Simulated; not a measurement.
Zr₃N₄:
```xyz
14
Lattice="-3.3881 3.3881 3.3881 3.3881 -3.3881 3.3881 3.3881 3.3881 -3.3881" Properties=species:S:1:pos:R:3 pbc="T T T"
N      0.4387     0.4387     0.4387
N     -1.2553     1.2553     4.6435
N     -0.4387     2.9494     0.4387
N      4.6435    -1.2553     1.2553
N      0.4387    -0.4387     2.9494
N      2.1328     2.1328     2.1328
N      2.9494     0.4387    -0.4387
N      1.2553     4.6435    -1.2553
Zr     2.5411     0.0000     1.6941
Zr     1.6941     2.5411     0.0000
Zr     0.8470     0.0000     5.0822
Zr     5.0822     0.8470     0.0000
Zr     0.0000     1.6941     2.5411
Zr     0.0000     5.0822     0.8470
```

Relaxed with r²SCAN. Special points in fractions of this cell's reciprocal vectors: Γ (0.000, 0.000, 0.000); H (0.500, -0.500, 0.500); N (0.000, 0.000, 0.500); P (0.250, 0.250, 0.250).

Task: List the band energies nearest the valence-band maximum at these points for r²SCAN (plane waves, PAW).

Result: In eV from the valence-band maximum; about four levels below and three above (degenerate sets whole), none deeper than 8.9 eV; points with the same levels are listed once.

| k | below | above |
|---|---|---|
| Γ | -1.32 -1.32 -1.32 0.00 0.00 0.00 | 1.01 1.01 1.71 1.71 1.71 |
| H | -0.57 -0.57 -0.57 -0.57 | 3.62 3.62 3.62 3.62 3.62 3.62 |
| N | -1.62 -1.62 -0.90 -0.90 | 2.51 2.51 2.56 2.56 |
| P | -1.78 -1.78 -1.78 -1.78 -1.39 -1.39 | 2.60 2.60 3.13 3.13 3.13 3.13 |

Space group I-43d. The cell was relaxed with r²SCAN under the symmetry of its start; of distortions, only those at the zone centre were tested. No spin polarisation was allowed. Spin–orbit coupling is left out wherever it is not named.

Potentials: the later of the program's two PAW sets.
